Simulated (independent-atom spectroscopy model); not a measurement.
Simulated: angle-resolved photoelectron peak ratio of a uniform film on a substrate, with effective attenuation lengths from TPP-2M inelastic mean free paths (nominal band gaps) corrected for elastic scattering by the single-scattering albedo, Dirac-Hartree-Slater cross sections, magic-angle geometry in the dipole approximation. Angles are from the surface normal. Film WO₃ (6.81 g/cm³) on Al₂O₃ (3.95 g/cm³), photon energy 1486.7 eV, peaks W 4d5/2 (film) and Al 2s (substrate).

Attenuation lengths: 1.81 nm for the film peak in the film, 1.95 nm for the substrate peak in the film and 2.81 nm in the substrate.

Problem. The model is R = R∞·[1 − exp(−d/(L_f cos θ))]/exp(−d/(L_s cos θ)), with L_f and L_s the lengths of the film and substrate peaks in the film, and R∞ = 3.108 the ratio of the two bulk signals. How thick is the film?

| emission angle (°) | film/substrate ratio |
| --- | --- |
| 0 | 30.2 |
| 10 | 31.5 |
| 20 | 35.6 |
| 30 | 44.7 |
| 40 | 64.9 |
| 45 | 84.7 |
| 50 | 119 |
| 55 | 187 |

Solution. d = 4.6 nm. At normal emission 1 − exp(−d/L_f) = 0.922 and exp(−d/L_s) = 0.0947, which gives R ≈ 30.2.
